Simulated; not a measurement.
FeS2 (marcasite type, space group Pnnm)

```yaml
crystal:
  lattice:
    - [4.43883, 0.00000, 0.00000]
    - [0.00000, 5.40942, 0.00000]
    - [0.00000, 0.00000, 3.38966]
  atoms:
    - { symbol: Fe, position: [0.00000, 0.00000, 0.00000] }
    - { symbol: Fe, position: [0.50000, 0.50000, 0.50000] }
    - { symbol: S, position: [0.20628, 0.37517, 0.00000] }
    - { symbol: S, position: [0.70628, 0.12483, 0.50000] }
    - { symbol: S, position: [0.29372, 0.87517, 0.50000] }
    - { symbol: S, position: [0.79372, 0.62483, 0.00000] }
```

The slice is a (-1 1 0) plane (indices of the conventional cell) through the point (0.206, 0.375, 0.000) (fractional), spanned by u = [001] and v = [110] in vectors of this cell: u (3.39 Å) and v (7.00 Å, at 90° to u). It covers one period; positions are fractions (u, v).

Calculation: PBE (plane waves to 420 eV, PAW, scalar-relativistic). k mesh 8×6×10. These are valence fields of a PAW run, semicore shells included where kept as valence: close to a nucleus they are smooth pseudo fields. FeS2 is run without spin polarisation. FeS2 was relaxed with its symmetry unable to fall. Relaxed FeS2 has the space group of a phase filed in the COD or a table of measured cells, and wasn't matched to it further.

Problem. Predict the map of the electrostatic potential energy of an electron, from the cell's mean on the slice.

Solution. 
```
|xxxxxxxx0055889999885500xxxxxx|
|xxxxxxxx0066889999886600xxxxxx|
|xxxxxx00447799999999774400xxxx|
|xx0000336688999999998866330000|
|001133557788999999998877553311|
|000022557788888888888877552200|
|xxxx002255666666666666552200xx|
|xxxxxx00334444333344443300xxxx|
|xxxxxx00112200000000221100xxxx|
|xxxxxxxx0000000000000000xxxxxx|
|xxxxxx00000000xxxx00000000xxxx|
|xxxxxx00110000xxxx00001100xxxx|
|000000334422000000002244330000|
|333355666655331111335566665533|
|666677888877665555667788887766|
|777788888888887777888888888877|
|777788889999888888889999888877|
|556677888899999999999988887766|
|445566778888888888888888776655|
|444466778888777777778888776644|
|555566777766555555556677776655|
|666677776644220000224466777766|
|77777766440000xxxx000044667777|
|888877662200xxxxxxxx0022667788|
|8888775500xxxxxxxxxxxx00557788|
|7777664400xxxxxxxxxxxx00446677|
|3333443300xxxxxxxxxxxx00334433|
|xx0000111100xxxxxxxx0011110000|
|xxxxxx00110000000000001100xxxx|
|xxxxxxxx0033333333333300xxxxxx|
|xxxxxxxx0044667777664400xxxxxx|
|xxxxxxxx0044778888774400xxxxxx|
```
Scale: ten equal steps from 2.00 (start of '0') to 10.32 (end of '9'), in the order '0123456789'. Values: electrostatic potential energy of an electron, from the cell's mean, in eV. The map has 15 points along u (two characters each, u = 0 at the left) and 32 along v (v = 0 in the bottom row). Points within 0.9 Å of a nucleus are blanked (x), as the pseudised field means little there. Values under 2 eV are set to 2. The zero, the cell's mean, hangs on the PAW cores.
